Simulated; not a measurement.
## Co₃W: how the smearing width on a coarse mesh moves the results

Computed with DFT r2SCAN, scalar-relativistic, plane waves, PAW.

```xyz
4
Lattice="3.5669 0.0000 0.0000 0.0000 3.5669 0.0000 0.0000 0.0000 3.5669" Properties=species:S:1:pos:R:3 pbc="T T T"
Co    1.7834    1.7834    0.0000
Co    1.7834    0.0000    1.7834
Co    0.0000    1.7834    1.7834
W     0.0000    0.0000    0.0000
```

```json
{
 "plane-wave cutoff": "500 eV",
 "Γ-centred k-mesh": "6×6×6",
 "list of starting moments (μB, in atom order)": "-0.53 -0.53 -0.53 0.2",
 "check for lower electronic states after the SCF": "asked for but not made"
}
```

The atoms are held and the smearing width on a coarse mesh is swept. Energies are extrapolated to zero smearing and count from the reference run, 12×12×12 Γ-centred mesh, Gaussian smearing 0.1 eV. The cell isn't necessarily relaxed at this level. Spin–orbit coupling is left out. Pressure is positive in compression.

```
rule, width (eV)  ΔE (meV/atom)  ΔF, free energy (meV/atom) P (GPa) cell moment (μB)
   Gaussian 0.01           0.43                        1.23    -0.51             -1.01
   Gaussian 0.05           0.49                        1.08    -0.48             -1.02
    Gaussian 0.1              ?                           ?        ?                 ?
    Gaussian 0.2           0.60                       -2.05    -0.42             -1.04
    Gaussian 0.4           5.26                       -15.1    -0.30             -1.05
```

Q: Fill in the withheld rows.

A: The withheld rows:

```tsv
rule, width (eV)	ΔE (meV/atom)	ΔF, free energy (meV/atom)	P (GPa)	cell moment (μB)
Gaussian 0.1	0.48	0.44	-0.45	-1.03
```


Cost: 5 runs of about 1.1 core-minutes in all, on Intel Xeon 6975P-C (Granite Rapids) (shared hosts).